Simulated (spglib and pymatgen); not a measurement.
# Pb structure problem

An unreduced description of a crystal follows.

```yaml
crystal:
  lattice:
    - [5.43437, 2.53149, 0.16701]
    - [6.65558, 0.04819, -1.92913]
    - [-1.41271, 3.34870, -4.79023]
  atoms:
    - { symbol: Pb, position: [0.63836, 0.91202, 0.64661] }
    - { symbol: Pb, position: [0.63836, 0.41202, 0.81328] }
    - { symbol: Pb, position: [0.13836, 0.91202, 0.31328] }
    - { symbol: Pb, position: [0.13836, 0.41202, 0.14661] }
```

Question: Find the space group, the conventional cell and the occupied Wyckoff positions.

Answer: Hexagonal, point group 6/mmm, Pearson symbol hP2, hcp (Mg type) structure; the primitive cell holds 2 atoms. Sites, in one of the equivalent choices of origin:

Space group P6₃/mmc (No. 194); a = b = 3.472 Å, c = 5.997 Å, α = β = 90.00°, γ = 120.00°

```json
[
 {"atom": "Pb", "site": "2c", "symmetry": "-6m2", "x": "0.3333", "y": "0.6667", "z": "0.2500"}
]
```

Coordinates from mp-20745 of the Materials Project (computed, not measured). By spglib and pymatgen, symprec 0.01 Å.
